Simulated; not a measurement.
TiZn2O4 in space group Imma (No. 74; Pearson symbol oI28) under volume change, plane-wave PAW PBEsol, shape and atoms relaxed at each volume.

```
V (Å³/atom)  E − E(relaxed) (meV/atom)  P (GPa)  gap on the k-mesh (eV)
-----------  -------------------------  -------  ----------------------
9.759                             55.3    20.07                    1.41
10.081                            23.1    12.22                    1.43
10.403                             5.4     5.59                    1.45
10.725                             0.0     0.00                    1.47
11.046                             4.9    -4.71                    1.49
11.368                            18.4    -8.65                    1.49
11.690                            39.1   -11.92                    1.50
```

### Question
What does a third-order Birch–Murnaghan fit give for V₀, B₀ and B′?

### Answer
V₀ = 10.72 Å³/atom, B₀ = 170 GPa, B′ = 4.8.

### Question
How does the gap respond to pressure near equilibrium?

### Answer
dE_g/d ln V ≈ 0.5 eV, so dE_g/dP = −(dE_g/d ln V)/B₀ ≈ -2.9 meV/GPa (for the gap sampled on this mesh).

The first step of the workflow began from a Materials Project structure, measured or hypothetical; the Crystallography Open Database copy checked does not list it. COD files the formula under space group No. 95. Its standing as an ambient phase is unchecked. The cell was relaxed with PBEsol under the symmetry of its start; phonons show weakly imaginary modes. No spin polarisation was allowed.

Potentials: the later of the program's two PAW sets.
